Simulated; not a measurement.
# Fields on a plane of VN (rock salt)

```xyz
2
Lattice="0.0000 2.0514 2.0514 2.0514 0.0000 2.0514 2.0514 2.0514 0.0000" Properties=species:S:1:pos:R:3 pbc="T T T"
N      0.0000     0.0000     0.0000
V      2.0514     2.0514     2.0514
```

The slice is a {110} plane (indices of the conventional cell) through the point (0.000, 0.000, 0.000) (fractional), spanned by u = [100] and v = [1 -1 -1] in vectors of this cell: u (2.90 Å) and v (4.10 Å, at 90° to u). It covers one period; positions are fractions (u, v).

Atoms on it: N at (0.00, 0.00); V at (0.00, 0.50).

Computed with r2SCAN (plane waves to 500 eV, PAW, scalar-relativistic). k mesh 19×19×19. These are valence fields of a PAW run, semicore shells included where kept as valence: close to a nucleus they are smooth pseudo fields. Relaxed VN ends ferromagnetic. VN was relaxed with its symmetry unable to fall. Other magnetic orders were not checked, so this need not be the ground state.

```
v \ u  0.00  0.14  0.29  0.43  0.57  0.71  0.86
-----  ----  ----  ----  ----  ----  ----  ----
0.90   0.65  0.80  0.65  0.20  0.20  0.65  0.80
0.75   0.19  0.19  0.16  0.10  0.10  0.16  0.19
0.60   0.73  0.69  0.19  0.13  0.13  0.19  0.69
0.45      x  0.76  0.26  0.14  0.14  0.26  0.76
0.30   0.17  0.14  0.10  0.10  0.10  0.10  0.14
0.15   0.81  0.79  0.53  0.16  0.16  0.53  0.79
0.00      x  0.66  0.74  0.25  0.25  0.74  0.66
```

Values: ELF of the up spins. Points within 0.4 Å of a nucleus are blanked (x), as the pseudised field means little there.

```
|xxxx%%@@%%++::  ::++%%@@%%xx|
|##%%@@@@##==..  ..==##@@@@%%|
|@@@@@@%%**--      --**%%@@@@|
|%%####++--..      ..--++####|
|..........          ........|
|....                      ..|
|****==..              ..==**|
|@@@@%%++..          ..++%%@@|
|xxxx@@##::          ::##@@xx|
|xxxx@@##::    ..    ::##@@xx|
|xxxx@@##::          ::##@@xx|
|@@@@%%++..          ..++%%@@|
|****==..              ..==**|
|....                      ..|
|..........          ........|
|%%####++--..      ..--++####|
|@@@@@@%%**--      --**%%@@@@|
|##%%@@@@##==..  ..==##@@@@%%|
|xxxx%%@@%%++::  ::++%%@@%%xx|
|xxxx##@@@@++::..::++@@@@##xx|
```
Scale: ten equal steps from 0.09 (start of ' ') to 0.81 (end of '@'), in the order ' .:-=+*#%@'. Values: electron localisation function (ELF). The map has 14 points along u (two characters each, u = 0 at the left) and 20 along v (v = 0 in the bottom row). Points within 0.4 Å of a nucleus are blanked (x), as the pseudised field means little there.

The density on the N–V line (2.05 Å) at its midpoint is 0.57 e/Å³ and the ELF at that point comes out as 0.19.
